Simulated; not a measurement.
**Question.** Each is relaxed and computed with PBEsol (plane waves, PAW). Which is the only metal?
(A) SiO2, P4_12_12 (Si on 4a, O on 8b)
(B) SiBi2O5, Cmc2_1 (Pearson symbol oS32)
(C) CoSi2, P6/mmm (Co on 1a, Si on 2d)
(D) SiC, Pnma (Si on 4c, C on 4c)

**Answer.** C, CoSi2, P6/mmm (Co on 1a, Si on 2d). CoSi2: metal; SiO2: gap 5.57 eV (direct); SiBi2O5: gap 2.70 eV; SiC: gap 2.49 eV (indirect). Constructed cells (a structure type filled with these elements, in neither database checked): CoSi2, P6/mmm (Co on 1a, Si on 2d). Typed or built starts, not in the databases checked: SiC, Pnma (Si on 4c, C on 4c). Not the usual ambient phase: SiO2, P4_12_12 (α-cristobalite; the usual phase is quartz); CoSi2, P6/mmm (Co on 1a, Si on 2d); SiC, Pnma (Si on 4c, C on 4c). Standing as an ambient phase not checked: SiBi2O5, Cmc2_1 (Pearson symbol oS32). Began spin-polarised and lost the moments: CoSi2, P6/mmm (Co on 1a, Si on 2d). Unstable at this level: CoSi2, P6/mmm (Co on 1a, Si on 2d). All cells were relaxed under the symmetry of their starts (and spin orders); stability against distortions was not tested throughout. Scalar-relativistic: spin–orbit coupling is off unless named, which matters more the heavier the elements.

Potentials: the later of the program's two PAW sets.
